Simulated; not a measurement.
Input file for the program:

Input:
```yaml
crystal:
  lattice:
    - [3.8538800073, 0.0, 0.0]
    - [-1.9269400037, 3.3375579895, 0.0]
    - [0.0, 0.0, 41.0]
  periodic: [true, true, false]
  atoms:
    - { symbol: Si, position: [0.6666666667, 0.3333333333, 0.4520332] }
    - { symbol: Si, position: [0.0, 0.0, 0.4712195] }
    - { symbol: Si, position: [0.0, 0.0, 0.5287805] }
    - { symbol: Si, position: [0.3333333333, 0.6666666667, 0.5479668] }
    - { symbol: F, position: [0.6666666667, 0.3333333333, 0.4108234] }
    - { symbol: F, position: [0.3333333333, 0.6666666667, 0.5891766] }
kpoints:
  mp_grid: { grid: [12, 12, 1] }
basis: { xc_grid: 2 }
hamiltonian:
  xc: pbe
  pseudopotentials: { kind: paw }
scf:
  occupations: { method: gaussian, width: 0.05 }
relax:
  f_tol: 0.02
  max_steps: 150
  cell: {}
output:
  eigenvalues: true
```

Output (shortened):

```
Pseudopotential: Si, paw, valence charge 4
Pseudopotential: F, paw, valence charge 7
Functional definition: PBE
Crystal: 6 atoms, lattice volume = 527.364 Å³
Basis set: ecut = 420 eV, 10337 PW (Γ), exchange–correlation on 54×54×576 points (8 copies of the dense FFT grid, shifted against one another)
Bands: 21, of which v1, the nominal top of the filled ones, is band 15 counted from 1 (14 counted from 0)
Symmetry: 12 space group operations
Space group: P-3m1 (ITA 164), of the structure as read, at distance tolerance 8.1e-5 Å
k-points: 19 of 144
SCF 1 converged in 9 iterations: F = -4161.210745 eV  dr2 = 5.85e-11
relax step   1: F+E_penalty+E_count = -4161.21074510 eV  Δ(F+E_penalty+E_count) = +0.000e0 eV  max|allowed force component| = 1.792e0 eV/Å  Δτ_max = 0.0000 Å  P = +1.418 N/m  Ω = 527.364 Å³  fix = [c, alpha, beta]  reactions: c +0.000 N/m  (9 SCF iters, dr2 …
Crystal: 6 atoms, lattice volume = 542.127 Å³
Basis set: ecut = 420 eV, 10745 PW (Γ), exchange–correlation on 54×54×576 points (8 copies of the dense FFT grid, shifted against one another)
the search or the solves at the SCF's close seem to have found levels that the self-consistency loop had missed (the run counts 1) …
SCF 2 converged in 7 iterations: F = -4161.304668 eV  dr2 = 7.60e-8
relax step   2: F+E_penalty+E_count = -4161.30466797 eV  Δ(F+E_penalty+E_count) = -9.392e-2 eV  max|allowed force component| = 1.330e0 eV/Å  Δτ_max = 0.1160 Å  P = +0.314 N/m  Ω = 542.127 Å³  energy of the carried Pulay correction = -4.844e-3 eV  fix = [c, …
Crystal: 6 atoms, lattice volume = 542.190 Å³
Basis set: ecut = 420 eV, 10757 PW (Γ), exchange–correlation on 54×54×576 points (8 copies of the dense FFT grid, shifted against one another)
SCF 3 converged in 6 iterations: F = -4161.360008 eV  dr2 = 1.35e-7
relax step   3: F+E_penalty+E_count = -4161.36000780 eV  Δ(F+E_penalty+E_count) = -5.534e-2 eV  max|allowed force component| = 2.106e-1 eV/Å  Δτ_max = 0.0398 Å  P = -0.088 N/m  Ω = 542.190 Å³  energy of the carried Pulay correction = -4.864e-3 eV  fix = [c, …
Crystal: 6 atoms, lattice volume = 540.506 Å³
Basis set: ecut = 420 eV, 10709 PW (Γ), exchange–correlation on 54×54×576 points (8 copies of the dense FFT grid, shifted against one another)
SCF 4 converged in 6 iterations: F = -4161.362826 eV  dr2 = 4.65e-8
relax step   4: F+E_penalty+E_count = -4161.36282563 eV  Δ(F+E_penalty+E_count) = -2.818e-3 eV  max|allowed force component| = 1.707e-2 eV/Å  Δτ_max = 0.0103 Å  P = -0.023 N/m  Ω = 540.506 Å³  energy of the carried Pulay correction = -4.318e-3 eV  fix = [c, …
Crystal: 6 atoms, lattice volume = 540.506 Å³
SCF 5 converged in 7 iterations: F = -4161.367919 eV  dr2 = 4.28e-12
relax step   5: F+E_penalty+E_count = -4161.36791851 eV  Δ(F+E_penalty+E_count) = -5.093e-3 eV  max|allowed force component| = 1.803e-2 eV/Å  Δτ_max = 0.0000 Å  P = +0.067 N/m  Ω = 540.506 Å³  fix = [c, alpha, beta]  reactions: c +0.000 N/m  stress off target …
Crystal: 6 atoms, lattice volume = 540.964 Å³
SCF 6 converged in 6 iterations: F = -4161.367825 eV  dr2 = 1.64e-9
relax step   6: F+E_penalty+E_count = -4161.36782473 eV  Δ(F+E_penalty+E_count) = +9.377e-5 eV  max|allowed force component| = 1.171e-3 eV/Å  Δτ_max = 0.0018 Å  P = +0.012 N/m  Ω = 540.964 Å³  energy of the carried Pulay correction = -1.453e-4 eV  fix = [c, …
Crystal: 6 atoms, lattice volume = 540.964 Å³
SCF 7 converged in 6 iterations: F = -4161.367958 eV  dr2 = 6.33e-12
relax step   7: F+E_penalty+E_count = -4161.36795771 eV  Δ(F+E_penalty+E_count) = -1.330e-4 eV  max|allowed force component| = 1.129e-3 eV/Å  Δτ_max = 0.0000 Å  P = +0.014 N/m  Ω = 540.964 Å³  fix = [c, alpha, beta]  reactions: c +0.000 N/m  stress off target …
SCF converged after 6 iterations
Free energy (F): -4161.367958 eV
Harris-Foulkes:  -4161.367958 eV  (|F-HF|=1.24e-8)
Internal energy: -4161.367958 eV  (E = F + TS)
E sigma→0 (E₀):  -4161.367958 eV
Fermi energy:    -5.979832 eV
--- Per-component energies (eV) ---
  E_band       = -430.090258
  E_kinetic    = 575.084111
  E_local      = -45596.431163  (includes V_loc(G=0)·N_el)
  E_nonlocal   = 248.766368
  E_hartree    = 22437.184986
  E_xc         = -379.251377
  E_vxc        = -390.015046  (∫ρ·V_xc dr)
  E_paw        = -2451.958383  (= ΣΔE_a)
  E_vpaw       = -141.868667  (= ΣTr[D̂ρ^β])
  E_aug_tail   = 0.004143  (compensation charges beyond the density's cutoff)
  E_ewald      = 21005.233358
  E_smearing   =  0.000000  (= −TS)
  E_closure    = 0.000000  (closes the sum)
  Σ components = -4161.367958   (vs F -4161.367958, Δ=0.00e0)
--- Forces (eV/Å), atoms counted from 1 ---
  atom   1  Si     0.00000000     0.00000000    -0.00112896
  atom   2  Si     0.00000000     0.00000000     0.00029997
  atom   3  Si     0.00000000     0.00000000    -0.00029997
  atom   4  Si     0.00000000     0.00000000     0.00112896
  atom   5  F      0.00000000     0.00000000    -0.00007396
  atom   6  F      0.00000000     0.00000000     0.00007396
  max |Σ_I F_I| component: 3.93e-17 eV/Å
--- 2D stress c σ (N/m, compression-positive) ---
        0.013673       0.000000       0.000000
        0.000000       0.013673       0.000000
        0.000000       0.000000       0.000000
  P = ½ c Tr σ = 0.0137 N/m
--- Band table (eV; the first three rows and the last of 19) ---
  k-point 0: bands = ["-30.9686", "-30.9685", "-17.7165", "-16.5249", "-13.7169", "-12.9718", "-11.6172", "-11.6172", "-11.6156", "-11.6156", "-9.8917", "-7.2776", "-7.2776", "-6.5436", "-6.5436", "-5.1182", "-5.0757", "-3.1038", "-3.1038", "-3.0683", "-2.9908"]
  k-point 1: bands = ["-30.9672", "-30.9671", "-17.6429", "-16.4582", "-13.7147", "-12.9752", "-11.6599", "-11.6406", "-11.6274", "-11.6242", "-9.8754", "-7.8876", "-7.4374", "-7.1133", "-6.6433", "-4.8864", "-4.6192", "-3.3091", "-2.9952", "-2.9647", "-2.5839"]
  k-point 2: bands = ["-30.9634", "-30.9634", "-17.4247", "-16.2621", "-13.7175", "-12.9910", "-11.7720", "-11.7100", "-11.6547", "-11.6484", "-9.9731", "-8.7727", "-8.1560", "-7.7812", "-6.9027", "-4.7202", "-4.2656", "-3.5537", "-2.6466", "-2.3846", "-1.7411"]
  k-point 18: bands = ["-30.9453", "-30.9453", "-15.1304", "-14.7546", "-14.7546", "-13.3891", "-12.2082", "-12.2082", "-11.8748", "-11.8748", "-11.8282", "-11.2124", "-9.6901", "-9.6901", "-8.2287", "-3.7546", "-3.7546", "-2.0208", "-0.8741", "-0.8741", "-0.2444"]
--- Relaxed structure (5 steps of the walk, 5 accepted, 2 SCFs on fresh bases) ---
  F+E_penalty+E_count = -4161.36795771 eV   max|allowed force component| = 1.129e-3 eV/Å   (the final SCF, on the basis selected at the relaxed cell)
  cell:  # Å, volume = 540.9642 Å³
    - [3.903255998063947, 2.923734502423832e-11, -2.7652774187162296e-83]
    - [-1.9516279990572938, 3.380318851782743, 5.530554837518871e-83]
    - [-2.9418760821141005e-82, 5.095478843811301e-82, 41.0]
  atoms:
    - { symbol: Si, position: [0.6666666666666667, 0.3333333333333334, 0.4530079630898319] }
    - { symbol: Si, position: [0.0, 0.0, 0.47117398399302834] }
    - { symbol: Si, position: [0.0, 0.0, 0.528826016006972] }
    - { symbol: Si, position: [0.3333333333333333, 0.6666666666666667, 0.5469920369101684] }
    - { symbol: F, position: [0.6666666666666667, 0.3333333333333334, 0.413467331553961] }
    - { symbol: F, position: [0.3333333333333333, 0.6666666666666667, 0.5865326684460394] }
```

Cost: around 2.0 core-minutes (rough) on shared cores.

The layer was typed in or built on a layer type; whether it exists free-standing was not checked. Symmetry was held in the PBE relaxation; its stability against distortions is not shown here.

Potentials: the later of the program's two PAW sets.

The program is a plane-wave DFT code.
